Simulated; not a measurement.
# SrMg₄ under compression: one row to predict

The structure comes from a generated guess, relaxed at this level; another structure or a mixture of phases may lie lower.

Theory: DFT PBE, scalar-relativistic, plane waves, PAW. Plane waves to 420 eV, an 8×8×8 mesh through Γ for the 5-atom cell and 0.10 eV Gaussian smearing; no spin polarisation.

```
CELL_PARAMETERS angstrom
-3.62523 3.62523 2.70561
3.62523 -3.62523 2.70561
3.62523 3.62523 -2.70561
ATOMIC_POSITIONS crystal
Sr 0.00000 0.00000 0.00000
Mg 0.50000 0.19805 0.69805
Mg 0.50000 0.80195 0.30195
Mg 0.19805 0.50000 0.69805
Mg 0.80195 0.50000 0.30195
```

The cell was set to several volumes, with shape and atoms relaxed at each where symmetry leaves them free. Pressure is positive in compression, and energies count from the lowest row. No row has a gap on its mesh.

| row | V (Å³/atom) | P (GPa) | ΔE (meV/atom) |
| --- | --- | --- | --- |
| 1 | 25.033 | 4.35 | 41.4 |
| 2 | 25.886 | ? | ? |
| 3 | 26.740 | 1.84 | 9.2 |
| 4 | 27.593 | 0.85 | 2.1 |
| 5 | 28.446 | 0.00 | 0.0 |
| 6 | 29.300 | -0.73 | 2.0 |
| 7 | 30.153 | -1.36 | 7.7 |
| 8 | 31.291 | -2.07 | 20.0 |

Problem. Find B = −V·ΔP/ΔV from rows 4 and 6 and from rows 1 and 3, and from the two its slope B′ and its value B0 at zero pressure.

Solution. Rows 4 and 6 give −(27.593 + 29.300)/2 × (-0.73 − (0.85))/(29.300 − 27.593) = 26.3 GPa at a mean pressure of 0.06 GPa. Rows 1 and 3 give −(25.033 + 26.740)/2 × (1.84 − (4.35))/(26.740 − 25.033) = 38.1 GPa at a mean pressure of 3.09 GPa. So B′ = (38.1 − 26.3)/(3.09 − (0.06)) = 3.89 and B0 = 26.3 − 3.89 × (0.06) = 26.1 GPa. A third-order Birch–Murnaghan fit to all the energies gives B0 = 26.3 GPa and B′ = 4.1.

Problem. Estimate the pressure and energy of row 2.

Solution. From row 5, V0 = 28.446 × (1 + (0.00)/26.1) = 28.446 Å³/atom. Murnaghan's form P = (B0/B′)·[(V0/V)^B′ − 1] gives (26.1/3.89) × [(28.446/25.886)^3.89 − 1] = 2.97 GPa; the computed pressure is 3.00 GPa, so the estimate is off by -0.03 GPa. The work of compression from row 3, with the mean of the two pressures, gives ΔE = 9.2 + (2.97 + 1.84)/2 × (26.740 − 25.886)/160.2 × 1000 = 22.0 meV/atom (1 eV/Å³ = 160.2 GPa); the computed value is 21.9 meV/atom.

All volumes keep the k mesh of the relaxed cell. A later test with randomly moved atoms ended 1 meV/atom lower, in C2/m at a loose tolerance, which is no clear verdict on its stability.

Wall-clock times with 5 atoms in the input, where recorded: PBE fixed-volume relaxation (7 runs), 21 to 32 s each; PBE cell relaxation (2 runs), 24 to 49 s each. They ran on one thread of Arm Neoverse V2. Launch command: `dft run input.yaml --threads 1 --pin off --max-ram 2560MiB --backend cpu --events-out ev --progress --plain --runs-dir out`. This isn't a like-for-like benchmark. The hosts were shared, and the program was a development build.
